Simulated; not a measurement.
**Calculated with an electronic-structure code: MgAl2C2, vacancy hop by nudged elastic band**

input.yaml:

```yaml
crystal:
  lattice:
    - [6.74975606, -5.8e-07, 0.0]
    - [-3.37487753, 5.84546051, 0.0]
    - [0.0, 0.0, 5.813343]
  atoms:
    - { symbol: Al, position: [0.16969163, 0.33713945, 0.37624663] }
    - { symbol: Al, position: [0.33897132, 0.17144816, 0.62555198] }
    - { symbol: C, position: [0.16887979, 0.33171393, 0.73303558] }
    - { symbol: C, position: [0.33398394, 0.17041334, 0.25592759] }
    - { symbol: Mg, position: [0.00450289, 0.00133641, -0.00029219] }
    - { symbol: Al, position: [0.1738528, 0.84000759, 0.3718178] }
    - { symbol: Al, position: [0.33157484, 0.66965516, 0.61696463] }
    - { symbol: C, position: [0.1688305, 0.83298978, 0.73412028] }
    - { symbol: C, position: [0.33006288, 0.66105453, 0.26631891] }
    - { symbol: Mg, position: [0.00459862, 0.50281656, -0.00651121] }
    - { symbol: Al, position: [0.66714515, 0.33275568, 0.36925185] }
    - { symbol: Al, position: [0.83598777, 0.16982478, 0.61965178] }
    - { symbol: C, position: [0.67239532, 0.33407932, 0.73551271] }
    - { symbol: C, position: [0.83591185, 0.16501383, 0.26520664] }
    - { symbol: Mg, position: [0.50087032, 0.00251084, -0.00366959] }
    - { symbol: Al, position: [0.8384569, 0.67204448, 0.62006213] }
    - { symbol: C, position: [0.66366677, 0.82995845, 0.73339566] }
    - { symbol: C, position: [0.83196381, 0.65962334, 0.26658582] }
    - { symbol: Mg, position: [0.49836527, 0.49876142, -0.00501185] }
kpoints:
  mp_grid: { grid: [3, 3, 3] }
magnetization:
  spin_polarized: false
scf:
  occupations: { method: fermi_dirac, width: 0.05 }
hamiltonian:
  pseudopotentials: { kind: paw }
  xc: pbe
basis:
  ecutwfc: 420
neb:
  images: 3
  relax_end_points: true
  climbing: true
  f_tol: 0.1
  max_iterations: 40
  order_check: false
  final_atoms:
    - { symbol: Al, position: [0.16969163, 0.33713945, 0.37624663] }
    - { symbol: Al, position: [0.33897132, 0.17144816, 0.62555198] }
    - { symbol: C, position: [0.16887979, 0.33171393, 0.73303558] }
    - { symbol: C, position: [0.33398394, 0.17041334, 0.25592759] }
    - { symbol: Mg, position: [0.00450289, 0.00133641, -0.00029219] }
    - { symbol: Al, position: [0.1738528, 0.84000759, 0.3718178] }
    - { symbol: Al, position: [0.66771065, 0.83291133, 0.37731142] }
    - { symbol: C, position: [0.1688305, 0.83298978, 0.73412028] }
    - { symbol: C, position: [0.33006288, 0.66105453, 0.26631891] }
    - { symbol: Mg, position: [0.00459862, 0.50281656, -0.00651121] }
    - { symbol: Al, position: [0.66714515, 0.33275568, 0.36925185] }
    - { symbol: Al, position: [0.83598777, 0.16982478, 0.61965178] }
    - { symbol: C, position: [0.67239532, 0.33407932, 0.73551271] }
    - { symbol: C, position: [0.83591185, 0.16501383, 0.26520664] }
    - { symbol: Mg, position: [0.50087032, 0.00251084, -0.00366959] }
    - { symbol: Al, position: [0.8384569, 0.67204448, 0.62006213] }
    - { symbol: C, position: [0.66366677, 0.82995845, 0.73339566] }
    - { symbol: C, position: [0.83196381, 0.65962334, 0.26658582] }
    - { symbol: Mg, position: [0.49836527, 0.49876142, -0.00501185] }
```

The command:

```bash
dft run input.yaml --threads 4 --pin off --max-ram 8192MiB --backend cpu --events-out ev --progress --plain --runs-dir out
```

Origin of the cell: a database entry, scaled a little.

The cell is 2×2×1 cells of MgAl2C2 with one Al taken out; atom 7 (Al) hops into the empty site, 2.41 Å away before the end points are relaxed. All atoms were shaken by about 0.02 Å first.

Output (shortened):

```
Warning: neb: disabling space-group detection — the band's intermediate images generally break the endpoint symmetry, so no spatial operation reduces the k-mesh or symmetrises the density, ex […]
Pseudopotentials: kind: paw
Pseudopotential: Al, paw, valence charge 3, recommended cutoff 420 eV (normal), Al.paw
Pseudopotential: C, paw, valence charge 4, recommended cutoff 420 eV (normal), C.paw
Pseudopotential: Mg, paw, valence charge 10, recommended cutoff 420 eV (normal), Mg.paw
Functional definition: PBE
  exchange = pbe_x(kappa = kappa, mu = beta*pi^2/3)
  correlation = pbe_c(beta = beta)
parallel-image band execution: 3 concurrent image workers
NEB image 0
Crystal: 19 atoms, lattice volume = 229.368 Å³
Basis set: ecut = 420 eV, 4519 PW (Γ), exchange–correlation on 96×96×80 points (8 copies of the dense FFT grid, shifted against one another)
[… 9 lines left out …]
Initial density: superposition of atomic densities (neutral atoms: chi_scale 0, normalization atom), corrected by the library's trained network
Functional: x = pbe(κ = 0.804, μ = 0.219515), c = pbe(β = 0.066725)
SCF iter   1: F=—  HF=-13460.167985 eV  Δρ=3.59e-3  dr2=6.65e-2  defer=105
SCF iter   2: F=—  HF=-13460.160109 eV  Δρ=1.85e-3  dr2=2.42e-2  defer=161
SCF iter   3: F=—  HF=-13460.155823 eV  Δρ=5.66e-4  dr2=2.01e-3  defer=161
[… 2 lines left out …]
SCF iter   6: F=—  HF=-13460.154595 eV  Δρ=1.95e-5  dr2=1.33e-6  defer=165
SCF iter   7: F=—  HF=-13460.154595 eV  Δρ=7.23e-6  dr2=1.83e-7  defer=165
SCF iter   8: F=-13460.154595 eV  HF=-13460.154595 eV  Δρ=2.26e-6  dr2=2.04e-8
NEB iter   1: max|band force component| = 2.097e0 eV/Å  barrier→ = 1.8193 eV  barrier← = 1.8193 eV  Δτ_max = 0.0535 Å  (48 SCF iters)
NEB iter   2: max|band force component| = 1.175e0 eV/Å  barrier→ = 1.5231 eV  barrier← = 1.5231 eV  Δτ_max = 0.0704 Å  (20 SCF iters)
NEB iter   3: max|band force component| = 1.946e-1 eV/Å  barrier→ = 1.3989 eV  barrier← = 1.3989 eV  CI = image 2  Δτ_max = 0.0355 Å  (21 SCF iters)
NEB iter   4: max|band force component| = 8.089e-2 eV/Å  barrier→ = 1.3884 eV  barrier← = 1.3885 eV  CI = image 2  Δτ_max = 0.0231 Å  (18 SCF iters)
NEB iter   5: max|band force component| = 1.136e-1 eV/Å  barrier→ = 1.3851 eV  barrier← = 1.3851 eV  CI = image 2  Δτ_max = 0.0311 Å  (6 SCF iters)
NEB iter   6: max|band force component| = 3.643e-2 eV/Å  barrier→ = 1.3844 eV  barrier← = 1.3845 eV  CI = image 2  Δτ_max = 0.0000 Å  (18 SCF iters)
--- NEB band (5 images, 6 band iterations, 131 SCF iterations, 92 more in tests of the images' electronic states and relaxations of end points) ---
  forward barrier  = 1.384422 eV
  backward barrier = 1.384454 eV
  lagrangian_above_aufbau_ev (what the smearing adds, to first order; not taken off the barriers): saddle image -0.020197 eV, end points -0.039548 and -0.039398 eV
  climbing image's point = of an order that was not read
  energies are F+E_penalty+E_count in eV, relative to image 0
  image     s (Å)  Δ vs image 0  max|band force component| (eV/Å)
      0    0.0000      0.000000                                 —
      1    0.6790      0.507567                          3.411e-2
  *   2    1.3585      1.384422                          2.443e-2
      3    2.0350      0.512971                          3.643e-2
      4    2.7110     -0.000032                                 —
```

The converged band:

```
image  path over all atoms (Å)  ΔF (eV)  Al x     y  z (Å)
    0                     0.00    0.000  0.11  3.96   3.65
    1                     0.68    0.508  0.43  4.14   3.33
    2                     1.36    1.384  0.85  4.39   2.89
    3                     2.03    0.513  1.28  4.63   2.45
    4                     2.71    0.000  1.60  4.82   2.14
```

Highest image (2), forces in eV/Å:

```xyz
19
Lattice="6.750 0.000 0.000 -3.375 5.845 0.000 0.000 0.000 5.813" Properties=species:S:1:pos:R:3:forces:R:3 pbc="T T T" image=2
Al   -0.016    1.962    2.060   -0.005    0.000    0.001
Al    1.734    0.999    3.832    0.004    0.002    0.024
C     0.046    1.978    4.178    0.001   -0.002   -0.006
C     1.663    0.959    1.545    0.003    0.002   -0.010
Mg   -0.164   -0.097    0.215   -0.002   -0.001    0.003
Al   -1.682    4.848    2.060   -0.003   -0.005    0.001
Al    0.854    4.389    2.893    0.000    0.000    0.000
C    -1.637    4.894    4.178   -0.001    0.002   -0.006
C    -0.102    3.836    1.332    0.004    0.002    0.009
Mg   -1.501    3.029   -0.243    0.001    0.001   -0.002
Al    3.350    1.933    1.953   -0.004   -0.002   -0.024
Al    5.100    0.970    3.725    0.005    0.000   -0.001
C     3.421    1.973    4.240   -0.003   -0.002    0.010
C     5.038    0.953    1.608   -0.001    0.002    0.005
Mg    3.463   -0.130   -0.014   -0.002    0.004    0.000
Al    3.391    3.929    3.725    0.003    0.005   -0.001
C     1.811    4.941    4.453   -0.004   -0.002   -0.009
C     3.346    3.884    1.608    0.001   -0.001    0.005
Mg    1.621    3.062   -0.014    0.002   -0.004    0.000
```

Barrier of this path: 1.38 eV forwards, 1.38 eV backwards, after 6 band iterations.

Caveats: no moments, though an odd count or open d shells may carry them; the k mesh is coarse if the cell is a metal; a small cell with a neutral vacancy and no spin, whose shape can make like sites unlike; the cell is held at a rescaled volume, and strain moves barriers; the hop was drawn among near neighbours and need not be the easiest path; few images and a loose tolerance, and neither the top nor the ends were tested for their order.

The run took 3 min on 4 threads of Arm Neoverse V1 (shared host), peak memory 1.2 GiB, from the program's own first density.
